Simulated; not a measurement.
Input file for the program:

Input:
```yaml
crystal:
  lattice:
    - [4.2446620232, 0.0, 0.0]
    - [-2.1223310116, 3.6759851426, 0.0]
    - [0.0, 0.0, 4.2005367107]
  atoms:
    - { symbol: Ca, position: [0.0, 0.0, 0.0] }
    - { symbol: Si, position: [0.6666666667, 0.3333333333, 0.5] }
    - { symbol: Au, position: [0.3333333333, 0.6666666667, 0.5] }
kpoints:
  mp_grid: { grid: [11, 11, 10] }
hamiltonian:
  xc: r2scan
  pseudopotentials: { kind: paw }
scf:
  occupations: { method: gaussian, width: 0.05 }
relax:
  f_tol: 0.01
  max_steps: 60
  cell: { stress_tol: 0.008 }
output: { eigenvalues: true }
```

Output (shortened):

```
Pseudopotential: Ca, paw, valence charge 10
Pseudopotential: Si, paw, valence charge 4
Pseudopotential: Au, paw, valence charge 19
Functional definition: r2SCAN
Crystal: 3 atoms, lattice volume = 65.542 Å³
Basis set: ecut = 500 eV, 1677 PW (Γ), exchange–correlation on 128×128×128 points (64 copies of the dense FFT grid, shifted against one another)
Bands: 21, of which v1, the nominal top of the filled ones, is band 17 counted from 1 (16 counted from 0)
Symmetry: 12 space group operations
Space group: P-6m2 (ITA 187), of the structure as read, at distance tolerance 4.0e-5 Å
k-points: 96 of 1210 (time reversal used)
SCF 1 converged in 8 iterations: F = -15626.379181 eV  dr2 = 1.46e-8
relax step   1: F+E_penalty+E_count = -15626.37918067 eV  Δ(F+E_penalty+E_count) = +0.000e0 eV  max|allowed force component| = 1.758e-16 eV/Å  Δτ_max = 0.0000 Å  P = +0.087 GPa  Ω = 65.542 Å³  (8 SCF iters, dr2 threshold 1.00e-7 eV, accepted)
Crystal: 3 atoms, lattice volume = 65.637 Å³
SCF 2 converged in 5 iterations: F = -15626.379184 eV  dr2 = 1.01e-8
relax step   2: F+E_penalty+E_count = -15626.37918404 eV  Δ(F+E_penalty+E_count) = -3.375e-6 eV  max|allowed force component| = 2.344e-16 eV/Å  Δτ_max = 0.0000 Å  P = -0.018 GPa  Ω = 65.637 Å³  energy of the carried Pulay correction = -1.809e-5 eV  (5 SCF …
Crystal: 3 atoms, lattice volume = 65.631 Å³
SCF 3 converged in 4 iterations: F = -15626.379187 eV  dr2 = 1.92e-9
relax step   3: F+E_penalty+E_count = -15626.37918719 eV  Δ(F+E_penalty+E_count) = -3.151e-6 eV  max|allowed force component| = 2.298e-16 eV/Å  Δτ_max = 0.0000 Å  P = -0.006 GPa  Ω = 65.631 Å³  energy of the carried Pulay correction = -1.686e-5 eV  (4 SCF …
Crystal: 3 atoms, lattice volume = 65.635 Å³
SCF 4 converged in 6 iterations: F = -15626.379191 eV  dr2 = 4.54e-10
relax step   4: F+E_penalty+E_count = -15626.37919052 eV  Δ(F+E_penalty+E_count) = -3.324e-6 eV  max|allowed force component| = 3.227e-16 eV/Å  Δτ_max = 0.0000 Å  P = +0.012 GPa  Ω = 65.635 Å³  energy of the carried Pulay correction = -1.757e-5 eV  (6 SCF …
Crystal: 3 atoms, lattice volume = 65.665 Å³
SCF 5 converged in 6 iterations: F = -15626.379188 eV  dr2 = 7.09e-10
relax step   5: F+E_penalty+E_count = -15626.37918753 eV  Δ(F+E_penalty+E_count) = +2.985e-6 eV  max|allowed force component| = 3.537e-16 eV/Å  Δτ_max = 0.0000 Å  P = +0.001 GPa  Ω = 65.665 Å³  energy of the carried Pulay correction = -2.328e-5 eV  (6 SCF …
Crystal: 3 atoms, lattice volume = 65.665 Å³
SCF 6 converged in 6 iterations: F = -15626.379212 eV  dr2 = 3.10e-14
relax step   6: F+E_penalty+E_count = -15626.37921157 eV  Δ(F+E_penalty+E_count) = -2.403e-5 eV  max|allowed force component| = 3.537e-16 eV/Å  Δτ_max = 0.0000 Å  P = +0.001 GPa  Ω = 65.665 Å³  stress off target by 2.86e-3 GPa  SCF on the basis re-selected at …
SCF converged after 6 iterations
Stability not checked: this state was not tested for a lower state beside it, because too few of the mixer's solves of this state at the end of the SCF gave a …
Free energy (F): -15626.379212 eV
Harris-Foulkes:  -15626.379212 eV  (|F-HF|=5.46e-12)
Internal energy: -15626.376266 eV  (E = F + TS)
E sigma→0 (E₀):  -15626.377739 eV
Entropy (-TS):   -0.002946 eV (-0.982 meV/atom)
Fermi energy:    10.627414 eV
--- Per-component energies (eV) ---
  E_band       = -528.394077
  E_kinetic    = 922.664606
  E_local      = -3501.816773  (includes V_loc(G=0)·N_el)
  E_nonlocal   = 158.758520
  E_hartree    = 1422.929616
  E_xc         = -407.857892
  E_vxc        = -553.774260  (∫ρ·V_xc dr)
  E_paw        = -11111.817680  (= ΣΔE_a)
  E_vpaw       = -435.598928  (= ΣTr[D̂ρ^β])
  E_aug_tail   = 0.000685  (compensation charges beyond the density's cutoff)
  E_vtau       = 35.512844  (kinetic-family band-sum trace: ∫τ·v_τ [+ j·A + Jᵃ·Aᵃ] dr)
  E_ewald      = -3108.763926
  E_core_change = -0.473422  (= ΣΔE_core)
  E_smearing   = -0.002946  (= −TS)
  E_closure    = 0.000000  (closes the sum)
  Σ components = -15626.379212   (vs F -15626.379212, Δ=0.00e0)
--- Forces (eV/Å), atoms counted from 1 ---
  atom   1  Ca     0.00000000     0.00000000     0.00000000
  atom   2  Si     0.00000000     0.00000000     0.00000000
  atom   3  Au     0.00000000     0.00000000     0.00000000
  max |Σ_I F_I| component: 2.85e-16 eV/Å
--- Stress (GPa, compression-positive) ---
        0.000589       0.000000       0.000000
        0.000000       0.000589       0.000000
        0.000000       0.000000       0.002864
  P = ⅓ Tr σ = 0.0013 GPa (0.013 kbar)
--- Band table (eV; the first three rows and the last of 96) ---
  k-point 0: bands = ["-98.0042", "-48.8596", "-48.8596", "-48.7118", "-32.0843", "-12.2150", "-12.2150", "-12.1844", "0.2946", "4.3296", "4.3296", "5.2254", "5.6405", "5.6405", "10.1541", "11.7109", "11.7109", "12.1750", "13.7242", "14.9215", "14.9215"]
  k-point 1: bands = ["-98.0042", "-48.8596", "-48.8596", "-48.7118", "-32.0841", "-12.2146", "-12.2146", "-12.1897", "0.3456", "4.3261", "4.3261", "5.2701", "5.6272", "5.6272", "9.6965", "11.7884", "11.7884", "12.3948", "13.9080", "14.7030", "14.7030"]
  k-point 2: bands = ["-98.0042", "-48.8596", "-48.8596", "-48.7120", "-32.0835", "-12.2136", "-12.2136", "-12.2033", "0.4847", "4.3175", "4.3175", "5.4019", "5.5917", "5.5917", "8.7907", "12.0155", "12.0155", "12.7951", "14.2689", "14.3571", "14.3571"]
  k-point 95: bands = ["-98.0042", "-48.8605", "-48.8602", "-48.7122", "-32.0788", "-12.2525", "-12.2414", "-12.2181", "2.2690", "4.6332", "4.9728", "5.0978", "5.2985", "6.4666", "6.7238", "8.2346", "9.7432", "10.7830", "15.4200", "15.5701", "15.8108"]
--- Relaxed structure (5 steps of the walk, 5 accepted, 1 SCFs on fresh bases) ---
  F+E_penalty+E_count = -15626.37921157 eV   max|allowed force component| = 3.537e-16 eV/Å   (the final SCF, on the basis selected at the relaxed cell)
  cell:  # Å, volume = 65.6650 Å³
    - [4.243715231831765, -1.0511495955988231e-19, 0.0]
    - [-2.1218576159158826, 3.675165197193277, 0.0]
    - [0.0, 0.0, 4.2102810884890465]
  atoms:
    - { symbol: Ca, position: [0.0, 0.0, -2.0590230357872116e-84] }
    - { symbol: Si, position: [0.6666666666666665, 0.33333333333333326, 0.5] }
    - { symbol: Au, position: [0.33333333333333326, 0.6666666666666665, 0.5] }
```

Cost: about 2.6 core-minutes (a rough figure) on shared cores.

The workflow started from a Materials Project entry (that database holds measured and hypothetical structures alike); the Crystallography Open Database copy checked does not list it. With Si and Au taken as one species the cell has the higher symmetry P6/mmm, so it may be an ordered model of a mixed-site phase. Whether it is the stable phase at ambient conditions was not checked. The r²SCAN relaxation kept the symmetry of its start; whether a distortion lowers the energy is not shown. Scalar-relativistic: spin–orbit coupling is off unless named, which matters more the heavier the elements.

Potentials: the later of the program's two PAW sets.

The program is a plane-wave DFT code.
